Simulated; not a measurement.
A run. Input:

Input:
```yaml
crystal:
  lattice:
    - [3.208711316, 0.0, 0.0]
    - [-1.604355658, 2.7788255131, 0.0]
    - [0.0, 0.0, 36.0]
  periodic: [true, true, false]
  atoms:
    - { symbol: O, position: [0.3333333333, 0.6666666667, 0.4357441374] }
    - { symbol: Hf, position: [0.6666666667, 0.3333333333, 0.4616929935] }
    - { symbol: C, position: [0.0, 0.0, 0.5] }
    - { symbol: Hf, position: [0.3333333333, 0.6666666667, 0.5383070065] }
    - { symbol: O, position: [0.6666666667, 0.3333333333, 0.5642558626] }
kpoints:
  mp_grid: { grid: [12, 12, 1] }
basis: { xc_grid: 2 }
hamiltonian:
  xc: pbe
  pseudopotentials: { kind: paw }
scf:
  occupations: { method: gaussian, width: 0.005 }
relax:
  f_tol: 0.005
  max_steps: 150
output:
  eigenvalues: true
  stress: true
  write_potential: true
  volumetric_format: []
```

Output (shortened):

```
WARN output.stress: scf.convergence.dr2_threshold = 2.5e-8 eV (the default of a walk held to its f_tol) is looser than the 5e-10 eV advised for a printed …
Relaxation: its limit of steps is 150 (relax.max_steps)
Pseudopotentials: kind: paw
Pseudopotential: O, paw, valence charge 6
Pseudopotential: Hf, paw, valence charge 26
Pseudopotential: C, paw, valence charge 4
Functional definition: PBE
Crystal: 5 atoms, lattice volume = 320.992 Å³
Basis set: ecut = 420 eV, 6349 PW (Γ), exchange–correlation on 48×48×486 points (8 copies of the dense FFT grid, shifted against one another)
Bands: 41, of which v1, the nominal top of the filled ones, is band 34 counted from 1 (33 counted from 0)
Symmetry: 12 space group operations
Space group: P-3m1 (ITA 164), of the structure as read, at distance tolerance 6.8e-5 Å
k-points: 19 of 144
Initial wavefunctions: pseudopotential atomic-orbital guess
Eigensolver: davidson
Functional: x = pbe(κ = 0.804, μ = 0.2195149727645171), c = pbe(β = 0.06672455060314922)
all-band conjugate gradients solve this SCF's bands
SCF 1 converged in 7 iterations: F = -32834.805575 eV  dr2 = 3.56e-7
relax step   1: F+E_penalty+E_count = -32834.80557519 eV  Δ(F+E_penalty+E_count) = +0.000e0 eV  max|allowed force component| = 5.262e-1 eV/Å  Δτ_max = 0.0000 Å  (7 SCF iters, dr2 threshold 6.25e-7 eV, accepted)
density extrapolation: transplant  |δρ|_rms = 2.858e-2 e/Å³  SAD shift = 1.018e-1 e/Å³
Crystal: 5 atoms, lattice volume = 320.992 Å³
Initial density: handed on by an earlier stage of this run
Initial wavefunctions: those handed on with the density
SCF 2 converged in 6 iterations: F = -32834.810620 eV  dr2 = 1.18e-5
relax step   2: F+E_penalty+E_count = -32834.81061976 eV  Δ(F+E_penalty+E_count) = -5.045e-3 eV  max|allowed force component| = 4.107e-1 eV/Å  Δτ_max = 0.0742 Å  (6 SCF iters, dr2 threshold 1.73e-5 eV, accepted)
density extrapolation: transplant  |δρ|_rms = 2.821e-2 e/Å³  SAD shift = 6.782e-2 e/Å³
Crystal: 5 atoms, lattice volume = 320.992 Å³
SCF 3 converged in 5 iterations: F = -32834.825375 eV  dr2 = 7.43e-6
relax step   3: F+E_penalty+E_count = -32834.82537460 eV  Δ(F+E_penalty+E_count) = -1.475e-2 eV  max|allowed force component| = 3.467e-2 eV/Å  Δτ_max = 0.0325 Å  (5 SCF iters, dr2 threshold 1.05e-5 eV, accepted)
density extrapolation: transplant  |δρ|_rms = 2.835e-2 e/Å³  SAD shift = 1.707e-3 e/Å³
Crystal: 5 atoms, lattice volume = 320.992 Å³
SCF 4 converged in 6 iterations: F = -32834.825415 eV  dr2 = 1.73e-9
relax step   4: F+E_penalty+E_count = -32834.82541518 eV  Δ(F+E_penalty+E_count) = -4.058e-5 eV  max|allowed force component| = 3.393e-3 eV/Å  Δτ_max = 0.0008 Å  (6 SCF iters, accepted)
WARN: The output density's exchange-correlation potential varies sharply where the density is thin …
SCF converged after 6 iterations
Free energy (F): -32834.825415 eV
Harris-Foulkes:  -32834.825415 eV  (|F-HF|=1.53e-10)
Internal energy: -32834.825415 eV  (E = F + TS)
E sigma→0 (E₀):  -32834.825415 eV
Fermi energy:    -5.046218 eV
--- Per-component energies (eV) ---
  E_band       = -1467.571233
  E_kinetic    = 1286.195499
  E_local      = -345498.189477  (includes V_loc(G=0)·N_el)
  E_nonlocal   = -2363.411090
  E_hartree    = 171561.416178
  E_xc         = -797.396450
  E_vxc        = -782.506641  (∫ρ·V_xc dr)
  E_paw        = -14271.013516  (= ΣΔE_a)
  E_vpaw       = 2767.512009  (= ΣTr[D̂ρ^β])
  E_aug_tail   = 0.004903  (compensation charges beyond the density's cutoff)
  E_ewald      = 157247.568537
  E_smearing   =  0.000000  (= −TS)
  E_closure    =  0.000000  (closes the sum)
  Σ components = -32834.825415   (vs F -32834.825415, Δ=0.00e0)
--- Forces (eV/Å), atoms counted from 1 ---
  atom   1  O      0.00000000     0.00000000    -0.00029340
  atom   2  Hf     0.00000000     0.00000000     0.00339284
  atom   3  C      0.00000000     0.00000000     0.00000000
  atom   4  Hf     0.00000000     0.00000000    -0.00339284
  atom   5  O      0.00000000     0.00000000     0.00029340
  max |Σ_I F_I| component: 9.25e-18 eV/Å
--- 2D stress c σ (N/m, compression-positive) ---
        7.607906       0.000000       0.000000
        0.000000       7.607906       0.000000
        0.000000       0.000000       0.000000
  P = ½ c Tr σ = 7.6079 N/m
  The stress holds the Pulay correction. Without it, at fixed plane waves: P = 7.2225 N/m
  The stress includes an estimate of the error left by incomplete SCF convergence (largest component 0.0000 N/m; it does not cover the PAW one-centre terms).
--- Band table (eV; the first three rows and the last of 19) ---
  k-point 0: bands = ["-67.1441", "-67.1278", "-36.1558", "-35.8608", "-35.6170", "-35.6170", "-35.5923", "-35.5923", "-24.2610", "-24.1585", "-17.1340", "-17.0361", "-17.0320", "-17.0320", "-17.0170", "-17.0150", "-17.0150", "-16.9856", "-16.9788", …
  k-point 1: bands = ["-67.1412", "-67.1254", "-36.1403", "-35.8661", "-35.6624", "-35.6477", "-35.6298", "-35.6008", "-24.2080", "-24.1189", "-17.1218", "-17.0336", "-17.0287", "-17.0258", "-17.0173", "-17.0142", "-17.0126", "-16.9830", "-16.9797", …
  k-point 2: bands = ["-67.1332", "-67.1188", "-36.0971", "-35.9175", "-35.8026", "-35.7395", "-35.6636", "-35.6252", "-24.0760", "-24.0193", "-17.0992", "-17.0267", "-17.0196", "-17.0186", "-17.0108", "-17.0061", "-16.9975", "-16.9906", "-16.9820", …
  k-point 18: bands = ["-67.0909", "-67.0909", "-36.2349", "-36.2349", "-36.1043", "-36.0110", "-35.8020", "-35.8020", "-23.6359", "-23.6359", "-17.0574", "-17.0237", "-17.0237", "-17.0047", "-17.0047", "-17.0007", "-16.9924", "-16.9924", "-16.9866", …
  ° read free of the cell's end (the report's vacuum.weakly_bound_levels)
  band table: 41 of 41 bands, residual norms ≤ 1.0e-3 eV
--- Relaxed structure (4 steps of the walk, 4 accepted, 0 SCFs on fresh bases) ---
  F+E_penalty+E_count = -32834.82541518 eV   max|allowed force component| = 3.393e-3 eV/Å
  cell:  # Å, volume = 320.9922 Å³
    - [3.208711316019285, 0.0, 0.0]
    - [-1.6043556580096425, 2.778825513083299, 0.0]
    - [0.0, 0.0, 36.0]
  atoms:
    - { symbol: O, position: [0.3333333333333333, 0.6666666666666666, 0.43456327828840075] }
    - { symbol: Hf, position: [0.6666666666666666, 0.3333333333333333, 0.4614431957328039] }
    - { symbol: C, position: [0.0, 0.0, 0.5] }
    - { symbol: Hf, position: [0.3333333333333333, 0.6666666666666666, 0.538556804267196] }
    - { symbol: O, position: [0.6666666666666666, 0.3333333333333333, 0.5654367217115993] }
```

Cost: about 90 core-seconds (a rough figure) on shared cores.

This run is a variant of the relaxed cell: strain -2 % along x, -2 % along y, atoms relaxed.

The layer was typed in or built on a layer type; whether it exists free-standing was not checked. The strained cell keeps its size and symmetry.

Potentials: the later of the program's two PAW sets.

The program is a plane-wave DFT code.
